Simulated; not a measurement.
MoP (P-6m2), relaxed with LDA (plane waves, PAW): a = b = 3.191 Å, c = 3.157 Å, α = β = 90.00°, γ = 120.00°.

| Item | Result |
|---|---|
| ΔH_f (eV/atom) | -0.78 |
| B₀ by P(V) fit (GPa) | 241 |

Task: The same phase is relaxed and computed with PBE in the same code. What are the cell and these values now?

Result: a = b = 3.2415 Å, c = 3.1941 Å, α = β = 90.00°, γ = 120.00°.

ΔH_f (eV/atom): -0.69
B₀ by P(V) fit (GPa): 215

All cells were relaxed under the symmetry of their starts (and spin orders); stability against distortions was not tested throughout. Named crystals with no word on spin ran without spin polarisation. Spin–orbit coupling is left out wherever it is not named.

Potentials: the earlier of the program's two PAW sets. The files were generated under PBE; for other functionals the program regenerates the frozen cores, and for LDA and PBEsol the local potential too.

The program is a plane-wave DFT code.

Formation energies count from the lowest solids of the elements computed at the same level, not from gases.
